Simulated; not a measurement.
Relaxed polymorphs of Si. Method: r2SCAN (plane waves to 500 eV, PAW, scalar-relativistic). One row is withheld; estimate it from its structure type, its coordination and the trend of the others.

| structure | coordination | E − E(first row) (eV/atom) | V (Å³/atom) | gap (eV, no SOC) |
|---|---|---|---|---|
| Fd-3m, cF8, diamond type | Si 4 (tetrahedral) | 0.000 | 20.17 | 0.78 |
| P6₃/mmc, hP6, AFLOW prototype A_hP6_194_h (as in C) | – | 0.362 | 26.66 | 0.25 |
| P4₃2₁2, tP12, AFLOW prototype A_tP12_96_ab (as in Si) | – | 0.206 | 18.36 | 1.47 |
| I4₁/amd, tI4 | – | 0.43 | 15.24 | 0.00 |
| Cmce, oS8, AFLOW prototype A_oC8_64_f (A11, as in Ga) | – | 0.46 | 16.83 | 0.00 |
| Pm-3m, cP1, simple cubic type | Si 6 (octahedral) | 0.47 | 16.14 | 0.00 |
| P6₃/mmc, hP4, AFLOW prototype A_hP4_194_f (as in C) | – | 0.013 | 20.16 | 0.61 |
| P6/mmm, hP1, AFLOW prototype A_hP1_191_a (A_f, as in Sn) | – | … | … | … |

Task: Fill in the missing entries.

Result: 
- P6/mmm, hP1, AFLOW prototype A_hP1_191_a (A_f, as in Sn), E − E(first row) (eV/atom): 0.44
- P6/mmm, hP1, AFLOW prototype A_hP1_191_a (A_f, as in Sn), V (Å³/atom): 14.94
- P6/mmm, hP1, AFLOW prototype A_hP1_191_a (A_f, as in Sn), gap (eV, no SOC): 0.00

The withheld cell: P6/mmm (No. 191), hP1, AFLOW prototype A_hP1_191_a (A_f, as in Sn); a = 2.641 Å, b = 2.641 Å, c = 2.474 Å, α = 90.00°, β = 90.00°, γ = 120.00°; Si 1a (0.000, 0.000, 0.000). Coordination numbers (neighbours up to the widest gap in distance over summed covalent radii, below 1.35; n+m marks a second, longer set).

Probably no minimum, since a slightly shaken restart fell lower: Pm-3m, cP1, simple cubic type (by 0.04 eV/atom, to P6/mmm).  1 generated cell of layers, chains or molecules, poorly bound without dispersion, is left out. Each run could gain symmetry but not lose that of its start, so entries can be saddle points. From databases, or of a type measured for this composition: Fd-3m, cF8, diamond type; the others are generated cells (placed on structure types, drawn at random, substituted or restacked). Of these, I4₁/amd (β-Sn type, Si-II) and P6/mmm (simple hexagonal, Si-V) are the structures of known high-pressure phases of silicon, and P6₃/mmc, hP4 is that of hexagonal (lonsdaleite-type) silicon, which has also been made. Static energies at zero pressure. No spin polarisation in the result. Gaps of cells over 8 atoms come from the SCF mesh and high-symmetry points alone.
